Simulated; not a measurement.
Cu₂Se:
```
CELL_PARAMETERS angstrom
      0.00000     2.86931     2.86931
      2.86931     0.00000     2.86931
      2.86931     2.86931     0.00000
ATOMIC_POSITIONS crystal
  Cu 0.75000 0.75000 0.75000
  Cu 0.50000 0.50000 0.50000
  Se 0.00000 0.00000 0.00000
```

Relaxed with r²SCAN. Special points in fractions of this cell's reciprocal vectors: Γ (0.000, 0.000, 0.000); X (0.500, 0.000, 0.500); U (0.625, 0.250, 0.625); K (0.375, 0.375, 0.750); L (0.500, 0.500, 0.500); W (0.500, 0.250, 0.750).

List the band energies nearest the Fermi level at these points for DFT-r²SCAN with spin–orbit coupling with PAW potentials.

In eV from the Fermi level; about four levels below and three above (degenerate sets whole), none deeper than 8.9 eV; points with the same levels are listed once.

```
k                    below                          above
-  -----------------------  -----------------------------
Γ  -0.17 -0.17 -0.17 -0.17  5.68 5.68 5.78 5.78 5.78 5.78
X  -1.61 -1.61 -1.60 -1.60            0.19 0.19 3.92 3.92
U  -1.62 -1.59 -1.45 -1.37                 1.39 1.42 4.79
L  -0.21 -0.21 -0.18 -0.18            1.24 1.24 4.20 4.20
W  -1.68 -1.62 -1.60 -1.56                 2.99 3.02 4.44
```

Space group F-43m. The workflow started from an entry of the Crystallography Open Database (COD). Its standing as an ambient phase is unchecked. The cell was relaxed with r²SCAN under the symmetry of its start. At this level the phase is mechanically unstable. No spin polarisation was allowed. A small band overlap can be real or an error of a semilocal functional. The Fermi level of a semimetal is unsure by some 0.05 eV on such meshes.

Potentials: the later of the program's two PAW sets.
